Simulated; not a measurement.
# SrIn₂: what symmetry allows forces and stress to be

```yaml
crystal:
  lattice:
    - [4.61053, 0.00000, 0.00000]
    - [-2.30526, 4.43459, 0.00000]
    - [0.00000, 0.00000, 8.05745]
  atoms:
    - { symbol: Sr, position: [0.00648, 0.01297, 0.75000] }
    - { symbol: Sr, position: [0.97240, 0.94481, 0.25000] }
    - { symbol: In, position: [0.32768, 0.65537, 0.95960] }
    - { symbol: In, position: [0.68287, 0.36574, 0.46692] }
    - { symbol: In, position: [0.32768, 0.65537, 0.54040] }
    - { symbol: In, position: [0.68287, 0.36574, 0.03308] }
```

Computed with DFT PBE, scalar-relativistic, plane waves, PAW.

Settings: cutoff 420 eV, Γ-centred mesh 8×8×4 on the computed 6-atom cell, Gaussian smearing of 0.10 eV; no spin polarisation.

This distorted cell has space group Amm2, with 4 operations.

Task: Without a calculation: in which directions can each atom feel a force?

Result: A force must be left unchanged by every operation that keeps its atom in place, so it lies in the space that those operations leave fixed. Atoms that the group maps onto each other feel forces of one size.
| atom | site symmetry | operations at the site | equivalent to atom | allowed force (Cartesian) |
| --- | --- | --- | --- | --- |
| Sr1 | mm2 | 4 | 1 | along (0.00, 1.00, 0.00) |
| Sr2 | mm2 | 4 | 2 | along (0.00, 1.00, 0.00) |
| In3 | .m. | 2 | 3 | in the plane normal to (1.00, 0.00, 0.00) |
| In4 | .m. | 2 | 4 | in the plane normal to (1.00, 0.00, 0.00) |
| In5 | .m. | 2 | 3 | in the plane normal to (1.00, 0.00, 0.00) |
| In6 | .m. | 2 | 4 | in the plane normal to (1.00, 0.00, 0.00) |

That leaves 6 independent force components of 18, tied by 1 condition that the forces sum to zero, so 5 remain. A relaxation in this cell that keeps the symmetry moves the atoms in these directions alone.

Task: And the stress tensor?

Result: It must be invariant under the point group, which leaves 3 independent components: yz, xz, xy vanish.

Task: Do the computed values obey this?

Result: Yes. Forces (eV/Å):
```
Sr1  0.000  0.053  0.000
Sr2  0.000  1.329  0.000
In3  0.000  0.983 -0.408
In4  0.000 -1.674 -0.435
In5  0.000  0.983  0.408
In6  0.000 -1.674  0.435
```

Stress (GPa, compression positive, xx yy zz yz xz xy): 12.20 5.36 3.54 0.00 0.00 0.00. The program imposes the same operations on density, forces and stress, so this confirms the analysis and is no independent test of the calculation.

The PBE single point behind this (6 atoms in its input) took 39 s on one thread (processor not recorded). The program was a development build.
